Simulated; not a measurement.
LiTaF$_{6}$ in space group R-3 (No. 148; Li on 3b, Ta on 3a, F on 18f) under volume change, plane-wave PAW r²SCAN, shape and atoms relaxed at each volume.

```json
[
 {"V (Å³/atom)": "12.124", "E − E(relaxed) (meV/atom)": "4.7", "P (GPa)": "1.52", "gap on the k-mesh (eV)": "7.13"},
 {"V (Å³/atom)": "12.523", "E − E(relaxed) (meV/atom)": "1.8", "P (GPa)": "0.82", "gap on the k-mesh (eV)": "7.14"},
 {"V (Å³/atom)": "12.923", "E − E(relaxed) (meV/atom)": "0.4", "P (GPa)": "0.31", "gap on the k-mesh (eV)": "7.14"},
 {"V (Å³/atom)": "13.323", "E − E(relaxed) (meV/atom)": "0.0", "P (GPa)": "-0.01", "gap on the k-mesh (eV)": "7.13"},
 {"V (Å³/atom)": "13.722", "E − E(relaxed) (meV/atom)": "0.3", "P (GPa)": "-0.23", "gap on the k-mesh (eV)": "7.11"},
 {"V (Å³/atom)": "14.122", "E − E(relaxed) (meV/atom)": "1.2", "P (GPa)": "-0.43", "gap on the k-mesh (eV)": "7.09"},
 {"V (Å³/atom)": "14.522", "E − E(relaxed) (meV/atom)": "2.4", "P (GPa)": "-0.55", "gap on the k-mesh (eV)": "7.04"}
]
```

Problem. What does a third-order Birch–Murnaghan fit give for V₀, B₀ and B′?

Solution. V₀ = 13.30 Å³/atom, B₀ = 10.2 GPa, B′ = 10.9.

The first step of the workflow began from a Materials Project structure, measured or hypothetical; the Crystallography Open Database copy checked does not list it. Li⁺ and Ta⁵⁺ are ordered on two distinct octahedral sites, as in the LiSbF₆ structure type. Its standing as an ambient phase is unchecked. Symmetry was held in the r²SCAN relaxation; its stability against distortions is not shown here. The run is not spin-polarised. Scalar-relativistic: spin–orbit coupling is off unless named, which matters more the heavier the elements.

Potentials: the later of the program's two PAW sets.
